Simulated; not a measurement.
Consider the following.

AlPd:
Space group P2₁3 (No. 198); a = 4.8499 Å, b = 4.8499 Å, c = 4.8499 Å, α = 90.00°, β = 90.00°, γ = 90.00°

```tsv
atom	site	symmetry	x	y	z
Al	4a	.3.	0.8444	0.8444	0.8444
Pd	4a	.3.	0.1475	0.1475	0.1475
```

This is the PBEsol-relaxed structure.

Task: All from DFT-PBEsol with PAW potentials, unless another level is named. Predict the density of states at the Fermi level.

Result: 0.23 states/eV per atom (mean over ±0.08 eV).

Task: What about the formation energy from the elements (no fitted shifts)?

Result: -0.93 eV/atom.

Task: Next, the gap with spin–orbit coupling?

Result: none (metallic).

Space group P2_13. The workflow started from a Materials Project entry (that database holds measured and hypothetical structures alike); the Crystallography Open Database copy checked does not list it. With Al and Pd taken as one species the cell has the higher symmetry Pa-3, so it may be an ordered model of a mixed-site phase. Whether it is the stable phase at ambient conditions was not checked. The PBEsol relaxation kept the symmetry of its start; of distortions, only those at the zone centre were tested. No spin polarisation was allowed. The references are the lowest solids computed at this level, not always the standard phases. Scalar-relativistic: spin–orbit coupling is off unless named, which matters more the heavier the elements.

Potentials: the earlier of the program's two PAW sets. The files were generated under PBE; for other functionals the program regenerates the frozen cores, and for LDA and PBEsol the local potential too.
